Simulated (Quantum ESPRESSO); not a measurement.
```
MoSe2
1.0
    3.26840     0.00000     0.00000
   -1.63420     2.83052     0.00000
    0.00000     0.00000    16.30000
Se Mo
2 1
Direct
  0.00000   0.00000   0.89797
  0.00000   0.00000   0.10203
  0.33333   0.66667   0.00000
```

The layer was cut from Materials Project entry mp-1634 and relaxed with PBEsol in a cell 16.3 Å high, with the Coulomb interaction truncated along z.

### Question
What does norm-conserving PBEsol (Quantum ESPRESSO, 86 Ry, no spin-orbit coupling) give for the electronic structure near the Fermi level?

### Answer
The PBEsol gap is direct, 1.58 eV at K. The valence-band maximum lies 5.36 eV below the vacuum level. Spin-orbit splittings are left out.
